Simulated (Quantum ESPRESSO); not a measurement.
Field gradients of K₂NaCl₃ from a PBE PAW density (pw.x of a modified build of Quantum ESPRESSO, JTH datasets) with the all-electron reconstruction of Petrilli and co-workers. The input of pw.x:

```
&CONTROL
  calculation = 'scf'
  prefix = 'x'
  pseudo_dir = './pseudo'
  outdir = './out'
  tprnfor = .true.
/
&SYSTEM
  ibrav = 0
  nat = 6
  ntyp = 3
  ecutwfc = 60
  ecutrho = 240
  occupations = 'fixed'
  nbnd = 28
/
&ELECTRONS
  conv_thr = 1e-11
/
ATOMIC_SPECIES
K 39.098 K.GGA_PBE-JTH.UPF
Na 22.990 Na.GGA_PBE-JTH.UPF
Cl 35.450 Cl.GGA_PBE-JTH.UPF
CELL_PARAMETERS angstrom
    4.273970175365     0.000000000000     0.000000000000
   -2.136985087682     3.701366746883     0.000000000000
    0.000000000000     0.000000000000    10.570670000000
ATOMIC_POSITIONS crystal
K      0.333333000000     0.666667000000     0.679020000000
K      0.666666333333     0.333333666667     0.320980000000
Na    -0.000000333333     0.000000333333     0.000000000000
Cl     0.333333000000     0.666667000000     0.139205944685
Cl     0.666666333333     0.333333666667     0.860794055315
Cl    -0.000000333333     0.000000333333     0.500000000000
K_POINTS automatic
6 6 2 0 0 0
```
The cell was made here from a computed Materials Project entry: Cl4 and its equivalents moved by 0.04 Å along (0.00, 0.00, -1.00), space group kept. The parent is K2NaCl3 in P-3m1; whether this form has been observed was not checked. Stability against distortions was not tested.

Vzz is the sum of three terms, each taken along its main axis: the smooth valence density, the ions (nucleus and frozen core) with the augmentation charges of all other spheres, and the all-electron minus smooth density in the atom's own sphere. The split hangs on the datasets.  Cores are frozen. Against all-electron runs on small test molecules, this scheme's |Vzz| missed by +10 % on K, −3 to −9 % on Cl. Na had no test against all-electron runs.

| site | smooth valence density | ions and other spheres | own sphere | Vzz (a.u.) |
|---|---|---|---|---|
| K (atoms 1, 2) | -0.018 | 0.013 | ? | ? |
| Na (atom 3) | 0.042 | -0.038 | ? | ? |
| Cl1 (atoms 4, 5) | -0.003 | -0.001 | ? | ? |
| Cl2 (atom 6) | -0.007 | 0.012 | ? | ? |

Task: Fill in the missing entries.

Result: 
- K (atoms 1, 2), own sphere: -0.070
- K (atoms 1, 2), Vzz (a.u.): -0.075
- Na (atom 3), own sphere: 0.040
- Na (atom 3), Vzz (a.u.): 0.044
- Cl1 (atoms 4, 5), own sphere: -0.064
- Cl1 (atoms 4, 5), Vzz (a.u.): -0.068
- Cl2 (atom 6), own sphere: 0.081
- Cl2 (atom 6), Vzz (a.u.): 0.086
